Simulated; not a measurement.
SnSe (rock salt)

```yaml
crystal:
  lattice:
    - [2.10369, 1.21457, 3.43456]
    - [-2.10369, 1.21457, 3.43456]
    - [0.00000, -2.42913, 3.43456]
  atoms:
    - { symbol: Sn, position: [0.50000, 0.50000, 0.50000] }
    - { symbol: Se, position: [0.00000, 0.00000, 0.00000] }
```

The slice is a {100} plane (indices of the conventional cell) through the point (0.000, 0.000, 0.000) (fractional), spanned by u = [100] and v = [0 1 -1] in vectors of this cell: u (4.21 Å) and v (4.21 Å, at 90° to u). It covers one period; positions are fractions (u, v).

Computed with PBEsol (plane waves to 420 eV, PAW, scalar-relativistic). k mesh 10×10×10. These are valence fields of a PAW run, semicore shells included where kept as valence: close to a nucleus they are smooth pseudo fields. SnSe was relaxed with its symmetry unable to fall. The relaxation of SnSe began in P3_121 and ended in this group. This is one of several known forms of SnSe; the measured ambient cells at hand have space group No. 62.

Three fields on this plane, each scaled to ten steps between its own extremes (0 low, 9 high; the total valence density on a logarithmic scale, the potential cut 8 eV below its top; x marks points blanked near nuclei; v = 0 in the bottom row):

Map A
```
|xxxxxxxx05789999999998750xxxxxxx|
|xxxxxxxx15789999999998751xxxxxxx|
|xxxxxxx0267888888888887620xxxxxx|
|xxxxxxx0467888877788887640xxxxxx|
|xxxxxx025677776666677776520xxxxx|
|xxxxx02466665544444556666420xxxx|
|xxx002456654321000123456654200xx|
|00124566653200000000023566654210|
|45556666531000xxxxx0001356666555|
|777777653100xxxxxxxxx00135677777|
|88888764200xxxxxxxxxxx0024678888|
|9998875300xxxxxxxxxxxxx003578899|
|9998875200xxxxxxxxxxxxx002578899|
|999886410xxxxxxxxxxxxxxx01468899|
|999876400xxxxxxxxxxxxxxx00467899|
|999876400xxxxxxxxxxxxxxx00467899|
|999876400xxxxxxxxxxxxxxx00467899|
|999886410xxxxxxxxxxxxxxx01468899|
|9998875200xxxxxxxxxxxxx002578899|
|9998875300xxxxxxxxxxxxx003578899|
|88888764200xxxxxxxxxxx0024678888|
|777777653100xxxxxxxxx00135677777|
|45556666531000xxxxx0001356666555|
|00124566653200000000023566654210|
|xxx002456654321000123456654200xx|
|xxxxx02466665544444556666420xxxx|
|xxxxxx025677776666677776520xxxxx|
|xxxxxxx0467888877788887640xxxxxx|
|xxxxxxx0267888888888887620xxxxxx|
|xxxxxxxx15789999999998751xxxxxxx|
|xxxxxxxx05789999999998750xxxxxxx|
|xxxxxxxx05789999999998750xxxxxxx|
```

Map B
```
|xxxxxxxx98753100000135789xxxxxxx|
|xxxxxxxx98752100000125789xxxxxxx|
|xxxxxxx9986421100011246899xxxxxx|
|xxxxxxx9875321111111235789xxxxxx|
|xxxxxx998643222222222346899xxxxx|
|xxxxx99875433333333333457899xxxx|
|xxx999875433333333333334578999xx|
|99998875433333333333333345788999|
|88887654333333xxxxx3333334567888|
|777654433333xxxxxxxxx33333445677|
|55443333333xxxxxxxxxxx3333333445|
|3322223333xxxxxxxxxxxxx333322223|
|1111123333xxxxxxxxxxxxx333321111|
|000112333xxxxxxxxxxxxxxx33321100|
|000012333xxxxxxxxxxxxxxx33321000|
|000012333xxxxxxxxxxxxxxx33321000|
|000012333xxxxxxxxxxxxxxx33321000|
|000112333xxxxxxxxxxxxxxx33321100|
|1111123333xxxxxxxxxxxxx333321111|
|3322223333xxxxxxxxxxxxx333322223|
|55443333333xxxxxxxxxxx3333333445|
|777654433333xxxxxxxxx33333445677|
|88887654333333xxxxx3333334567888|
|99998875433333333333333345788999|
|xxx999875433333333333334578999xx|
|xxxxx99875433333333333457899xxxx|
|xxxxxx998643222222222346899xxxxx|
|xxxxxxx9875321111111235789xxxxxx|
|xxxxxxx9986421100011246899xxxxxx|
|xxxxxxxx98752100000125789xxxxxxx|
|xxxxxxxx98753100000135789xxxxxxx|
|xxxxxxxx98753100000135789xxxxxxx|
```

Map C
```
|xxxxxxxx97543100000134579xxxxxxx|
|xxxxxxxx87543210001234578xxxxxxx|
|xxxxxxx9875432111112345789xxxxxx|
|xxxxxxx9865433222223345689xxxxxx|
|xxxxxx987654433333334456789xxxxx|
|xxxxx98776554444444445567789xxxx|
|xxx998776655566666665556677899xx|
|99888776666677888887766666778889|
|77776666667789xxxxx9877666666777|
|555555556789xxxxxxxxx98765555555|
|44444455679xxxxxxxxxxx9765544444|
|3333344578xxxxxxxxxxxxx875443333|
|1122334679xxxxxxxxxxxxx976433221|
|011123468xxxxxxxxxxxxxxx86432111|
|000123468xxxxxxxxxxxxxxx86432100|
|000123468xxxxxxxxxxxxxxx86432100|
|000123468xxxxxxxxxxxxxxx86432100|
|011123468xxxxxxxxxxxxxxx86432111|
|1122334679xxxxxxxxxxxxx976433221|
|3333344578xxxxxxxxxxxxx875443333|
|44444455679xxxxxxxxxxx9765544444|
|555555556789xxxxxxxxx98765555555|
|77776666667789xxxxx9877666666777|
|99888776666677888887766666778889|
|xxx998776655566666665556677899xx|
|xxxxx98776554444444445567789xxxx|
|xxxxxx987654433333334456789xxxxx|
|xxxxxxx9865433222223345689xxxxxx|
|xxxxxxx9875432111112345789xxxxxx|
|xxxxxxxx87543210001234578xxxxxxx|
|xxxxxxxx97543100000134579xxxxxxx|
|xxxxxxxx97542100000124579xxxxxxx|
```

### Question
Assign the maps to these fields: electron localisation function (ELF); valence electron density; electrostatic potential energy of an electron, from the cell's mean.

### Answer
A is the electrostatic potential energy of an electron, from the cell's mean; B is the electron localisation function (ELF); C is the valence electron density.
